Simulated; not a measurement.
BeAg (CsCl type), relaxed with PBEsol (plane waves, PAW): a = 2.9094 Å, b = 2.9094 Å, c = 2.9094 Å, α = 90.00°, β = 90.00°, γ = 90.00°.

| Quantity | Result |
|---|---|
| ΔH_f (eV/atom) | 0.09 |
| B₀ by P(V) fit (GPa) | 135 |
| K_Hill (GPa) | 136 |
| G_Hill (GPa) | 56.7 |
| Θ_D (K) | 387 |

Task: The same phase is relaxed and computed with r²SCAN in the same code. What are the cell and these values now?

Result: a = b = c = 2.931 Å, α = β = γ = 90.00°.

* **ΔH_f (eV/atom)**: 0.18
* **B₀ by P(V) fit (GPa)**: 128
* **K_Hill (GPa)**: 128
* **G_Hill (GPa)**: 55.1
* **Θ_D (K)**: 383

Typed or built starts, not in the databases checked: BeAg, CsCl type. All cells were relaxed under the symmetry of their starts (and spin orders); stability against distortions was not tested throughout. Named crystals with no word on spin ran without spin polarisation. Scalar-relativistic: spin–orbit coupling is off unless named, which matters more the heavier the elements.

Potentials: the earlier of the program's two PAW sets. The files were generated under PBE; for other functionals the program regenerates the frozen cores, and for LDA and PBEsol the local potential too.

The program is a plane-wave DFT code.

Formation energies count from the lowest solids of the elements computed at the same level, not from gases.
